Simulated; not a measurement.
**Relaxed lattice of Sn3Bi against the dispersion correction**

Method: plane-wave DFT with PAW (420 eV, 500 eV for r²SCAN). Each run relaxes cell and atoms to zero pressure from this start:

```xyz
4
Lattice="0.0000 3.8490 3.8490 3.8490 0.0000 3.8490 3.8490 3.8490 0.0000" Properties=species:S:1:pos:R:3 pbc="T T T"
Sn    0.0000    0.0000    0.0000
Sn    1.9245    1.9245    1.9245
Sn    5.7735    5.7735    5.7735
Bi    3.8490    3.8490    3.8490
```

| Item | Value |
| --- | --- |
| Γ-centred k-mesh | 10×10×10 |
| occupation rule | Gaussian smearing, 0.1 eV |
| spin treatment | unpolarised |

Lengths are those of the conventional cell, space group Fm-3m.

| dispersion correction | a (Å) | volume (Å³/atom) | gap on mesh (eV) |
| --- | --- | --- | --- |
| PBEsol, none | 7.594 | 27.38 | metal |
| PBEsol, D3(BJ) | 7.477 | 26.13 | metal |
| PBEsol, D3(BJ)+ATM | 7.489 | 26.25 | metal |
| PBEsol, D4 | 7.525 | 26.63 | metal |
| r2SCAN, none | 7.680 | 28.31 | metal |
| r2SCAN, rVV10 | 7.635 | 27.81 | metal |

Cost: 6 runs of about 2.3 core-minutes in all, on AMD EPYC 9R45 (Zen 5) (shared hosts).